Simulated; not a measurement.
KAuCl: predicting SCF behaviour

KAuCl is taken as a thin unrelaxed slab with vacuum, 6 atoms in the cell.

```
CELL_PARAMETERS angstrom
4.37368 0.00000 0.00000
2.10471 -10.66050 0.00000
0.00000 0.00000 12.68327
ATOMIC_POSITIONS crystal
Au 0.50231 0.78085 0.08944
Au 0.75098 0.27601 0.05075
K 0.37266 0.10752 0.21124
K 0.12266 0.53814 0.07136
Cl 0.75506 0.40502 0.23516
Cl 0.99263 0.86891 0.17192
```

Atoms are numbered from 1 in the order listed.

Level of theory: DFT, PBE, PAW, plane waves, scalar-relativistic (development build ahead of 0.2.0).

* Plane-wave cutoff: 420 eV
* k-point mesh: 5×2×1 (Γ-centred)
* Occupations: Fermi–Dirac smearing, 0.05 eV
* Valence electrons: 70
* Spin: off

The starting density is a sum of atomic densities corrected by a trained network, so it is already close to self-consistency.

Default run: converged in 10 iterations, without spin polarisation. The search for lower states is off, and runs that name a mixer don't switch to direct minimisation.

**Question.** Change to MSR1 mixing, preconditioner LDOS (limit 100 iterations). Does it converge, and to what?

**Answer.** Converged in 10 iterations: the same free energy.

**Question.** Outcome with linear mixing, β 0.1, no preconditioner (limit 100 iterations)?

**Answer.** Converged in 51 iterations: the same free energy.

**Question.** Outcome with linear mixing, β 0.9, no preconditioner (limit 100 iterations)?

**Answer.** Cut off at the time limit after 32 iterations. The run falls into a cycle of 2 steps and the residual stays around 4e+04 eV: the energy estimate swings by 2000 eV, as each step overshoots and the next one undoes it.

**Question.** Rank these settings by the iterations they needed, fewest first.
A. linear mixing, β 0.1, no preconditioner
B. direct minimisation
C. MSR1 mixing, preconditioner LDOS

**Answer.** B (7), C (10), A (51).

Command:
```sh
dft run input.yaml --threads 2 --pin off --max-ram 5120MiB --backend cpu --events-out ev --progress --plain --runs-dir out
```

Machine: 2 threads of Intel(R) Xeon(R) Platinum 8488C (Sapphire Rapids), with other jobs on the host.

**Question.** Estimate the wall time and peak memory of the default run on this machine.

**Answer.** 5.8 s, 0.74 GiB (10 iterations, 6 k-points after symmetry).
